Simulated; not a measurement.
SiGeO3:
```xyz
5
Lattice="3.3894 0.0000 0.0000 0.0000 3.3894 0.0000 0.0000 0.0000 4.2836" Properties=species:S:1:pos:R:3 pbc="T T T"
Si     1.6947     1.6947     2.5741
Ge     0.0000     0.0000     0.6265
O      0.0000     1.6947     2.0681
O      1.6947     0.0000     2.0681
O      1.6947     1.6947     4.1870
```

Relaxed with LDA. Special points in fractions of this cell's reciprocal vectors: Γ (0.000, 0.000, 0.000); X (0.000, 0.500, 0.000); M (0.500, 0.500, 0.000); Z (0.000, 0.000, 0.500); R (0.000, 0.500, 0.500); A (0.500, 0.500, 0.500).

**Question.** List the band energies nearest the valence-band maximum at these points for plane-wave PAW LDA.

**Answer.** In eV from the valence-band maximum; about four levels below and three above (degenerate sets whole), none deeper than 8.9 eV; points with the same levels are listed once.

| k | below | above |
|---|---|---|
| Γ | -3.43 -3.43 -3.11 -3.11 | 1.81 4.51 5.73 5.73 |
| X | -4.66 -3.50 -3.02 0.00 | 2.43 4.92 5.49 |
| M | -5.08 -5.08 -4.16 -3.04 -1.48 | 3.06 5.37 5.37 |
| Z | -4.04 -4.04 -4.04 -3.02 -3.02 -2.19 | 1.63 3.54 6.03 6.03 |
| R | -4.81 -3.39 -3.11 -0.52 | 4.06 4.65 4.69 |
| A | -4.16 -2.56 -2.56 -1.48 | 4.93 4.93 5.15 |

Space group P4mm. The start of the workflow was typed in or built on a structure type; neither database checked (COD, Materials Project) lists it. Its standing as an ambient phase is unchecked. Symmetry was held in the LDA relaxation. At this level the phase is dynamically unstable (imaginary phonons). Spin–orbit coupling is left out wherever it is not named.

Potentials: the earlier of the program's two PAW sets. The files were generated under PBE; for other functionals the program regenerates the frozen cores, and for LDA and PBEsol the local potential too.
